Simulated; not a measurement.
CeRh3:
```xyz
4
Lattice="4.0313 0.0000 0.0000 0.0000 4.0313 0.0000 0.0000 0.0000 4.0313" Properties=species:S:1:pos:R:3 pbc="T T T"
Ce     0.0000     0.0000     0.0000
Rh     2.0157     0.0000     2.0157
Rh     0.0000     2.0157     2.0157
Rh     2.0157     2.0157     0.0000
```

Relaxed with r²SCAN. Special points in fractions of this cell's reciprocal vectors: Γ (0.000, 0.000, 0.000); X (0.000, 0.500, 0.000); M (0.500, 0.500, 0.000); R (0.500, 0.500, 0.500).

**Question.** List the band energies nearest the Fermi level at these points for DFT-r²SCAN with PAW potentials.

**Answer.** In eV from the Fermi level; about four levels below and three above (degenerate sets whole), none deeper than 8.9 eV; points with the same levels are listed once.

```csv
k,below,above
Γ,-2.14 -2.14 -2.14 -0.50 -0.50,0.32 0.80 0.80 0.80
X,-1.42 -1.42 -1.08 -0.82 -0.37,0.86 1.17 1.17
M,-1.49 -1.49 -0.82 -0.56,1.05 1.05 1.19
R,-2.09 -2.09 -2.09 -1.78 -1.78 -0.08,0.46 0.46 0.46
```

Space group Pm-3m (Cu3Au type). The workflow started from a Materials Project entry (that database holds measured and hypothetical structures alike); the Crystallography Open Database files this formula in space group No. 221, but the cells were not matched. Its standing as an ambient phase is unchecked. Symmetry was held in the r²SCAN relaxation; whether a distortion lowers the energy is not shown. No spin polarisation was allowed. The 4f shell is in the valence. No Hubbard U is applied. Scalar-relativistic: spin–orbit coupling is off unless named, which matters more the heavier the elements.

Potentials: the later of the program's two PAW sets.
